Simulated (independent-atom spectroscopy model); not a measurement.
Model calculation of the specular X-ray reflectivity by Parratt recursion with Névot-Croce roughness and Henke factors; no beam divergence or background; θ is the grazing angle of incidence, not 2θ. Photon energy 6930.3 eV (λ = 1.7890 Å).

Q: A film of La₂O₃ lies on Si (density 2.33 g/cm³, roughness 0.82 nm). What thickness, density and surface roughness give this curve?

(θ (°), log₁₀ R): (0.100, -0.05), (0.150, -0.07), (0.200, -0.11), (0.250, -0.16), (0.300, -0.25), (0.350, -0.40), (0.400, -0.67), (0.450, -1.14), (0.500, -1.78), (0.550, -1.94), (0.600, -1.83), (0.650, -1.89), (0.700, -2.13), (0.750, -2.55), (0.800, -3.05), (0.850, -3.04), (0.900, -2.84), (0.950, -2.81), (1.000, -2.94), (1.050, -3.22), (1.100, -3.66), (1.150, -3.99), (1.200, -3.81), (1.250, -3.65), (1.300, -3.65), (1.350, -3.80), (1.400, -4.09), (1.450, -4.51), (1.500, -4.75), (1.550, -4.58), (1.600, -4.44), (1.650, -4.45), (1.700, -4.60), (1.750, -4.89), (1.800, -5.28), (1.850, -5.49), (1.900, -5.36), (1.950, -5.25), (2.000, -5.26), (2.050, -5.41)

A: The curve was made with thickness 14.3 nm, density 5.85 g/cm³ and roughness 0.73 nm. In a fit the fringe spacing fixes the thickness, the fringe contrast, and the critical angle where the film's is the higher one, the density, and the decay at high angle the roughness. Three successive clear minima on this grid, from 1.15° to 1.85°, give λ/(2Δsin θ) ≈ 15 nm without a refraction correction.
